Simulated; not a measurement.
A plane-wave DFT run (scalar-relativistic PAW potentials unless the input names others): input and command.

```yaml
crystal:
  lattice:
    - [-2.8619611844, 2.8619611844, 7.3251235631]
    - [2.8619611844, -2.8619611844, 7.3251235631]
    - [2.8619611844, 2.8619611844, -7.3251235631]
  atoms:
    - { symbol: Cs, position: [0.75, 0.25, 0.5] }
    - { symbol: Cs, position: [0.0, 0.0, 0.0] }
    - { symbol: S, position: [0.25, 0.75, 0.5] }
    - { symbol: S, position: [0.5, 0.5, 0.0] }
    - { symbol: O, position: [0.5218866926, 0.8083591683, 0.7135275243] }
    - { symbol: O, position: [0.5583591683, 0.344831644, 0.7864724757] }
    - { symbol: O, position: [0.094831644, 0.8083591683, 0.2864724757] }
    - { symbol: O, position: [0.5583591683, 0.7718866926, 0.2135275243] }
    - { symbol: O, position: [0.2281133074, 0.4416408317, 0.7864724757] }
    - { symbol: O, position: [0.1916408317, 0.905168356, 0.7135275243] }
    - { symbol: O, position: [0.655168356, 0.4416408317, 0.2135275243] }
    - { symbol: O, position: [0.1916408317, 0.4781133074, 0.2864724757] }
basis:
  ecutwfc: 420
kpoints:
  mp_grid: { grid: [10, 10, 10] }
hamiltonian:
  xc: pbe
scf:
  occupations: { method: fixed }
  max_iter: 100
output:
  forces: true
  eigenvalues: true
  stress: true
```

```bash
dft run input.yaml --threads 1 --pin off --max-ram 2560MiB --backend cpu --events-out ev --progress --plain --runs-dir out
```

Abridged log:
```
Pseudopotentials: kind: paw
Pseudopotential: Cs, paw, valence charge 9, recommended cutoff 420 eV (normal)
Pseudopotential: S, paw, valence charge 6, recommended cutoff 420 eV (normal)
Pseudopotential: O, paw, valence charge 6, recommended cutoff 420 eV (normal)
Functional definition: PBE
Crystal: 12 atoms, lattice volume = 239.995 Å³
Basis set: ecut = 420 eV, 4713 PW (Γ), FFT grids on a1+a3, a2+a3, a3, exchange–correlation on 80×80×120 points (8 copies of the dense FFT grid, shifted against one another)
Bands: 51, of which v1, the nominal top of the filled ones, is band 39 counted from 1 (38 counted from 0)
Symmetry: 16 space group operations
Space group: I41/amd (ITA 141), of the structure as read, at distance tolerance 6.2e-5 Å
k-points: 102 of 1000
Initial density: superposition of atomic densities (neutral atoms: chi_scale 0, normalization atom), corrected by the library's trained network
Initial wavefunctions: pseudopotential atomic-orbital guess
Functional: x = pbe(κ = 0.804, μ = 0.21951497), c = pbe(β = 0.06672455)
SCF iter   1: F=—  HF=-17682.164430 eV  |F-HF|=—  |Δ(HF+E_count)|=         —  Δρ=3.87e-3  dr2=1.32e-2  ethr=1.77e-3  ⟨swp⟩=4.9  Hψ=21696  notcnv=0  defer=895
SCF iter   2: F=—  HF=-17682.154637 eV  |F-HF|=—  |Δ(HF+E_count)|=   9.79e-3  Δρ=9.21e-4  dr2=1.06e-3  ethr=1.69e-5  ⟨swp⟩=3.3  Hψ=9822  notcnv=0  defer=1016
SCF iter   3: F=—  HF=-17682.160573 eV  |F-HF|=—  |Δ(HF+E_count)|=   5.94e-3  Δρ=4.35e-4  dr2=3.09e-4  ethr=1.36e-6  ⟨swp⟩=2.9  Hψ=8220  notcnv=0  defer=1012
SCF iter   4: F=—  HF=-17682.161883 eV  |F-HF|=—  |Δ(HF+E_count)|=   1.31e-3  Δρ=2.62e-4  dr2=4.89e-5  ethr=3.96e-7  ⟨swp⟩=2.0  Hψ=8863  notcnv=0  defer=1012
SCF iter   5: F=—  HF=-17682.161823 eV  |F-HF|=—  |Δ(HF+E_count)|=   5.93e-5  Δρ=1.60e-4  dr2=1.92e-5  ethr=6.27e-8  ⟨swp⟩=2.1  Hψ=8364  notcnv=0  defer=884
SCF iter   6: F=—  HF=-17682.161822 eV  |F-HF|=—  |Δ(HF+E_count)|=   1.30e-6  Δρ=1.12e-4  dr2=7.86e-6  ethr=2.47e-8  ⟨swp⟩=2.0  Hψ=7299  notcnv=0  defer=894
SCF iter   7: F=—  HF=-17682.161821 eV  |F-HF|=—  |Δ(HF+E_count)|=   1.16e-6  Δρ=4.03e-5  dr2=1.02e-6  ethr=1.01e-8  ⟨swp⟩=1.0  Hψ=4673  notcnv=0  defer=902
SCF iter   8: F=-17682.161821 eV  HF=-17682.161821 eV  |F-HF|=1.48e-8  |Δ(HF+E_count)|=   1.75e-7  Δρ=7.11e-6  dr2=3.37e-8  ethr=1.28e-10  ⟨swp⟩=18.6  Hψ=34864  notcnv=0
SCF 1 converged in 8 iterations: F = -17682.161821 eV  dr2 = 3.37e-8
SCF converged after 8 iterations
Free energy (F): -17682.161821 eV
Harris-Foulkes:  -17682.161821 eV  (|F-HF|=1.48e-8)
Internal energy: -17682.161821 eV  (E = F + TS)
E sigma→0 (E₀):  -17682.161821 eV
Fermi energy:    1.459770 eV
--- Forces (eV/Å), atoms counted from 1 ---
  atom   1  Cs     0.00000000     0.00000000     0.00000000
  atom   2  Cs     0.00000000     0.00000000     0.00000000
  atom   3  S      0.00000000     0.00000000     0.00000000
  atom   4  S      0.00000000     0.00000000     0.00000000
  atom   5  O      0.00000000     0.02028595    -0.02050782
  atom   6  O     -0.02028595     0.00000000    -0.02050782
  atom   7  O      0.00000000    -0.02028595    -0.02050782
  atom   8  O      0.02028595     0.00000000    -0.02050782
  atom   9  O      0.00000000    -0.02028595     0.02050782
  atom  10  O      0.02028595     0.00000000     0.02050782
  atom  11  O      0.00000000     0.02028595     0.02050782
  atom  12  O     -0.02028595     0.00000000     0.02050782
--- Stress (GPa, compression-positive) ---
        0.042922       0.000000       0.000000
        0.000000       0.042922       0.000000
        0.000000       0.000000      -0.132358
  P = ⅓ Tr σ = -0.0155 GPa (-0.155 kbar)
```

What should be changed?

The fault is fixed occupations on a metal: they fill the same number of bands at every k-point, while the true filling differs from point to point (scf.occupations: {"method": "gaussian", "width": 0.1} → {"method": "fixed"}, the first being the value of the sound run). Setting it back cures it. The log, from which this was withheld above, says: «WARN: a fill by count may have filled part of one level: at k-index 70 the highest filled band, 1.336327 eV, and the lowest empty band, 1.336327 eV, stand 8.882e-16 eV apart, within the solve's uncertainty, 3.162e-4 eV. If they are one level, whatever splits it, however little, can move the result. A smearing (`scf.occupations.method` with a `width`) well over the split that the run's distortions make …» The run converged all the same, with an energy at zero smearing 3.05 meV/atom above the reference's, pressure -0.02 GPa, largest force 0.029 eV/Å, no gap on the mesh, so convergence alone doesn't show that an input is right. A reference run on usual settings, whose relaxation ended at this geometry, converged, and the end of its own relaxation has pressure 0.02 GPa, largest force 0.011 eV/Å, no gap on the mesh.

It took 46 s on 1 thread of Intel(R) Xeon(R) 6975P-C (Granite Rapids), on a shared host, peak memory 1.1 GiB.